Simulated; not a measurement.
Data:

Mg2Si (antifluorite type, space group Fm-3m)

```yaml
crystal:
  lattice:
    - [0.00000, 3.16274, 3.16274]
    - [3.16274, 0.00000, 3.16274]
    - [3.16274, 3.16274, 0.00000]
  atoms:
    - { symbol: Si, position: [0.00000, 0.00000, 0.00000] }
    - { symbol: Mg, position: [0.25000, 0.25000, 0.25000] }
    - { symbol: Mg, position: [0.75000, 0.75000, 0.75000] }
```

In this cell atom 2 (Mg, nearest neighbour Si at 2.739 Å; its periodic images, 4.5 Å or more away, move with it) is moved by s along Cartesian [110], unit vector (0.707, 0.707, 0.000); all other atoms and the cell stay fixed.

Method: PBEsol (plane waves to 420 eV, PAW, scalar-relativistic). k mesh 10×10×10 (Γ-centred), Fermi-Dirac smearing 0.05 eV. The energy includes the smearing's −TS. As the smearing reaches across the gap at some points, energies and forces of such displacements shift with the k mesh and the smearing. Mg2Si was relaxed with its symmetry unable to fall. The PAW data are the program's earlier set. The zero of ΔE is the undisplaced structure.

The scan covers s from -0.550 to 0.550 Å in 11 points.

Task: Is this a single well or a double well?

Result: A single well with its minimum at or next to zero displacement.

Task: Is the energy the same for equal positive and negative displacements?

Result: Even: the same for both signs. With its periodic images moving along, the atom's site symmetry in this cell is -43m.

Task: What force acts on the atom along the line at s = -0.550 Å?

Result: 2.76 eV/Å.

Task: What is the force constant k = d²E/ds² of this move at s = 0?

Result: 4.29 eV/Å².

(For displaced atoms, the force is minus the slope of the energy, and its curvature is a force constant, which sets phonon frequencies.)
